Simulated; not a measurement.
Ge2Sb2Te5 in space group R-3m (No. 166; Pearson symbol hR9) under volume change, r²SCAN+D4 in a plane-wave PAW code, shape and atoms relaxed at each volume.

```
V (Å³/atom)  E − E(relaxed) (meV/atom)  P (GPa)  gap on the k-mesh (eV)
-----------  -------------------------  -------  ----------------------
28.519                            13.8     2.66                    0.10
29.429                             3.1     1.15                    0.29
30.339                             0.0     0.00                    0.47
31.249                             2.4    -0.76                    0.65
32.159                             7.8    -1.07                    0.79
```

Problem. What does a third-order Birch–Murnaghan fit to the pressures give for V₀, B₀ and B′?

Solution. V₀ = 30.34 Å³/atom, B₀ = 29.4 GPa, B′ = 13.6.

The start of the workflow was typed in or built on a structure type; neither database checked (COD, Materials Project) lists it. It is not the phase usual at ambient conditions (space group No. 164). The r²SCAN+D4 relaxation kept the symmetry of its start; whether a distortion lowers the energy is not shown. Scalar-relativistic: spin–orbit coupling is off unless named, which matters more the heavier the elements.

Potentials: the earlier of the program's two PAW sets. The files were generated under PBE; for other functionals the program regenerates the frozen cores, and for LDA and PBEsol the local potential too.
